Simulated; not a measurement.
Input file for the program:

Input:
```yaml
crystal:
  lattice:
    - [-2.0845262115, 2.0845262115, 5.7121103474]
    - [2.0845262115, -2.0845262115, 5.7121103474]
    - [2.0845262115, 2.0845262115, -5.7121103474]
  atoms:
    - { symbol: Sr, position: [0.0, 0.0, 0.0] }
    - { symbol: As, position: [0.6434355369, 0.6434355369, 0.0] }
    - { symbol: As, position: [0.3565644631, 0.3565644631, 0.0] }
    - { symbol: Ru, position: [0.25, 0.75, 0.5] }
    - { symbol: Ru, position: [0.75, 0.25, 0.5] }
kpoints:
  mp_grid: { grid: [14, 14, 14] }
  band_path:
    path:
      - [[0.0, 0.0, 0.0], [0.0, 0.0, 0.5], [0.25, 0.25, 0.25], [0.0, 0.5, 0.0], [0.0, 0.0, 0.0], [0.5, 0.5, -0.5], [0.2832936609, 0.7167063391, -0.2832936609]]  # Γ-X-P-N-Γ-M-S
      - [[-0.2832936609, 0.2832936609, 0.2832936609], [0.0, 0.0, 0.0]]  # S_0-Γ
      - [[0.0, 0.0, 0.5], [-0.0665873219, 0.0665873219, 0.5]]  # X-R
      - [[0.5, 0.5, -0.0665873219], [0.5, 0.5, -0.5]]  # G-M
    npoints: 12
hamiltonian:
  xc: r2scan
  pseudopotentials: { kind: paw }
scf:
  n_extra_bands: 10
  convergence: { dr2_threshold: 0.0000000001 }
  occupations: { method: gaussian, width: 0.05 }
checkpoint: { write: metal.run }
output:
  forces: true
  stress: true
  eigenvalues: true
  cutoff_correction: 700 eV
  dos:
    e_range: [-15.0, 12.0]
    de: 0.05
    nscf_kmesh: { grid: [21, 21, 21] }
    projected: { site_lists: { cell: [As, Ru, Sr] } }
```

Output (shortened):

```
basis.fft_grid_basis auto: the FFT boxes are laid along the combinations [[1, 0, 1], [0, 1, 1], [0, 0, 1]] of the cell's own vectors, 4.169, 4.169 and 6.428 Å …
Pseudopotential: Sr, paw, valence charge 10
Pseudopotential: As, paw, valence charge 15
Pseudopotential: Ru, paw, valence charge 16
Functional definition: r2SCAN
Crystal: 5 atoms, lattice volume = 99.282 Å³
Basis set: ecut = 500 eV, 2509 PW (Γ), FFT grids on a1+a3, a2+a3, a3, exchange–correlation on 128×128×192 points (64 copies of the dense FFT grid, shifted against one another)
Bands: 46, of which v1, the nominal top of the filled ones, is band 36 counted from 1 (35 counted from 0)
Symmetry: 16 space group operations
Space group: I4/mmm (ITA 139), of the structure as read, at distance tolerance 4.6e-5 Å
k-points: 244 of 2744
SCF iter   1: F=—  HF=-25069.491060 eV  |F-HF|=—  |Δ(HF+E_count)|=         —  Δρ=7.04e-3  dr2=1.15e-1  dr2_τ=2.99e-2  ethr=1.77e-3  ⟨swp⟩=7.4  Hψ=49230  notcnv=0  defer=117
preconditioner: auto → Kerker (q_TF=auto, 2.586 Å⁻¹)
SCF iter   2: F=—  HF=-25069.547466 eV  |F-HF|=—  |Δ(HF+E_count)|=   5.64e-2  Δρ=4.18e-3  dr2=3.29e-2  dr2_τ=1.45e-3  ethr=1.59e-4  ⟨swp⟩=2.9  Hψ=19568  notcnv=0  defer=1161
SCF iter   3: F=—  HF=-25069.544703 eV  |F-HF|=—  |Δ(HF+E_count)|=   2.76e-3  Δρ=1.84e-3  dr2=1.46e-2  dr2_τ=3.03e-4  ethr=4.57e-5  ⟨swp⟩=1.8  Hψ=10846  notcnv=0  defer=1161
SCF iter   4: F=—  HF=-25069.541784 eV  |F-HF|=—  |Δ(HF+E_count)|=   2.92e-3  Δρ=8.56e-4  dr2=1.44e-3  dr2_τ=2.18e-5  ethr=2.02e-5  ⟨swp⟩=2.0  Hψ=13713  notcnv=0  defer=1161
SCF iter   5: F=—  HF=-25069.541569 eV  |F-HF|=—  |Δ(HF+E_count)|=   2.15e-4  Δρ=4.02e-4  dr2=2.64e-4  dr2_τ=1.99e-5  ethr=2.01e-6  ⟨swp⟩=2.0  Hψ=16623  notcnv=0  defer=1161
SCF iter   6: F=—  HF=-25069.541542 eV  |F-HF|=—  |Δ(HF+E_count)|=   2.68e-5  Δρ=1.56e-4  dr2=3.57e-5  dr2_τ=1.68e-6  ethr=3.66e-7  ⟨swp⟩=2.0  Hψ=16807  notcnv=0  defer=1161
SCF iter   7: F=—  HF=-25069.541551 eV  |F-HF|=—  |Δ(HF+E_count)|=   8.54e-6  Δρ=5.33e-5  dr2=7.09e-6  dr2_τ=2.32e-7  ethr=4.95e-8  ⟨swp⟩=2.3  Hψ=18761  notcnv=0  defer=1161
SCF iter   8: F=—  HF=-25069.541552 eV  |F-HF|=—  |Δ(HF+E_count)|=   1.20e-6  Δρ=1.59e-5  dr2=7.07e-7  dr2_τ=8.18e-9  ethr=9.85e-9  ⟨swp⟩=2.0  Hψ=14199  notcnv=0  defer=1161
SCF iter  11: F=-25069.541552 eV  HF=-25069.541552 eV  |F-HF|=1.82e-11  |Δ(HF+E_count)|=  2.15e-10  Δρ=2.20e-7  dr2=8.49e-11  dr2_τ=3.67e-12  ethr=1.00e-12  ⟨swp⟩=10.7  Hψ=59401  notcnv=0
SCF 1 converged in 11 iterations: F = -25069.541552 eV  dr2 = 8.49e-11
NSCF: frozen V_eff on 112 k-points
NSCF: frozen V_eff on 726 k-points
SCF converged after 11 iterations
Free energy (F): -25069.541552 eV
Harris-Foulkes:  -25069.541552 eV  (|F-HF|=1.82e-11)
Internal energy: -25069.539650 eV  (E = F + TS)
E sigma→0 (E₀):  -25069.540601 eV
Entropy (-TS):   -0.001902 eV (-0.380 meV/atom)
Estimated correction to a cutoff of 700 eV: -0.006656 eV
Fermi energy:    14.077174 eV
--- Per-component energies (eV) ---
  E_band       = -848.343705
  E_kinetic    = 1489.688331
  E_local      = -8707.240225  (includes V_loc(G=0)·N_el)
  E_nonlocal   = -445.967204
  E_hartree    = 3854.615539
  E_xc         = -682.519172
  E_vxc        = -883.684994  (∫ρ·V_xc dr)
  E_paw        = -13374.311066  (= ΣΔE_a)
  E_vpaw       = -66.727797  (= ΣTr[D̂ρ^β])
  E_aug_tail   = 0.000170  (compensation charges beyond the density's cutoff)
  E_vtau       = 56.357563  (kinetic-family band-sum trace: ∫τ·v_τ [+ j·A + Jᵃ·Aᵃ] dr)
  E_ewald      = -7200.123260
  E_core_change = -3.682763  (= ΣΔE_core)
  E_smearing   = -0.001902  (= −TS)
  E_closure    = 0.000000  (closes the sum)
  Σ components = -25069.541552   (vs F -25069.541552, Δ=0.00e0)
  [band-id]    e_kinetic+e_local+e_nonlocal+2·e_hartree+e_vxc+e_vpaw+e_augmentation_tail+e_vtau = -848.343077   (vs E_band -848.343705, Δ=6.29e-4)
--- Forces (eV/Å), atoms counted from 1 ---
  atom   1  Sr     0.00000000     0.00000000     0.00000000
  atom   2  As     0.00000000     0.00000000    -0.00358277
  atom   3  As     0.00000000     0.00000000     0.00358277
  atom   4  Ru     0.00000000     0.00000000     0.00000000
  atom   5  Ru     0.00000000     0.00000000     0.00000000
  max |Σ_I F_I| component: 1.30e-18 eV/Å
--- Stress (GPa, compression-positive) ---
       -0.008425       0.000000       0.000000
        0.000000      -0.008425       0.000000
        0.000000       0.000000       0.012746
  P = ⅓ Tr σ = -0.0014 GPa (-0.014 kbar)
--- Band table (eV; the first three rows and the last of 244) ---
  k-point 0: bands = ["-60.3948", "-60.3520", "-29.8622", "-29.8622", "-29.6290", "-29.6290", "-29.5705", "-29.5153", "-22.9741", "-22.5198", "-22.5198", "-22.5184", "-22.5137", "-22.5137", "-22.5130", "-22.5086", "-22.5029", "-22.4986", "-22.4962", …
  k-point 1: bands = ["-60.3937", "-60.3530", "-29.8639", "-29.8497", "-29.6424", "-29.6279", "-29.5689", "-29.5165", "-22.9735", "-22.5201", "-22.5200", "-22.5184", "-22.5155", "-22.5143", "-22.5114", "-22.5087", "-22.5030", "-22.4985", "-22.4962", …
  k-point 2: bands = ["-60.3907", "-60.3560", "-29.8685", "-29.8146", "-29.6799", "-29.6247", "-29.5645", "-29.5198", "-22.9716", "-22.5210", "-22.5206", "-22.5184", "-22.5177", "-22.5156", "-22.5096", "-22.5088", "-22.5033", "-22.4981", "-22.4962", …
  k-point 243: bands = ["-60.3948", "-60.3520", "-29.8622", "-29.8622", "-29.6291", "-29.6291", "-29.5706", "-29.5153", "-22.9735", "-22.5177", "-22.5177", "-22.5160", "-22.5158", "-22.5158", "-22.5132", "-22.5110", "-22.5027", "-22.4984", "-22.4964", …
```

Cost: roughly 10 core-minutes on shared cores.

The first step of the workflow began from a Materials Project structure, measured or hypothetical; the Crystallography Open Database copy checked does not list it. Its standing as an ambient phase is unchecked. Symmetry was held in the r²SCAN relaxation; whether a distortion lowers the energy is not shown. The run is not spin-polarised. Spin–orbit coupling is left out wherever it is not named.

Potentials: the later of the program's two PAW sets.

The program is a plane-wave DFT code.
